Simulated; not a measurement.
A starting guess for NiBi3:

```
CELL_PARAMETERS angstrom
      4.49643     0.00000     0.00000
      0.00000     4.49643     0.00000
      0.00000     0.00000     4.49643
ATOMIC_POSITIONS crystal
  Bi 0.00000 0.50000 0.50000
  Bi 0.50000 0.50000 0.00000
  Bi 0.50000 0.00000 0.50000
  Ni 0.00000 0.00000 0.00000
```

Spin-polarised; directions of the starting spins, atom by atom: 0 0 0 ↑.

Question: What pressure does PBE (plane waves, PAW) find here?

Answer: 13.1 GPa.

Question: Cell and atoms are relaxed under the start's symmetry. What changes?

Answer: The volume grows by 16.4 % and the energy changes by -132 meV/atom; space group Pm-3m. Structure at the end of this first relaxation, on a coarse k-mesh:
```
CELL_PARAMETERS angstrom
      4.72970     0.00000     0.00000
      0.00000     4.72970     0.00000
      0.00000     0.00000     4.72970
ATOMIC_POSITIONS crystal
  Bi 0.00000 0.50000 0.50000
  Bi 0.50000 0.50000 0.00000
  Bi 0.50000 0.00000 0.50000
  Ni 0.00000 0.00000 0.00000
```

A made-up cell: these elements were put on the sites of a structure type; neither database checked (COD, Materials Project) lists it. Its standing as an ambient phase is unchecked. Symmetry was held in the PBE relaxation; its stability against distortions is not shown here. The workflow began spin-polarised and lost its moments. The cell computed holds one magnetic atom, so no antiferromagnetic order was within reach. Spin–orbit coupling is left out wherever it is not named.

Potentials: the earlier of the program's two PAW sets.
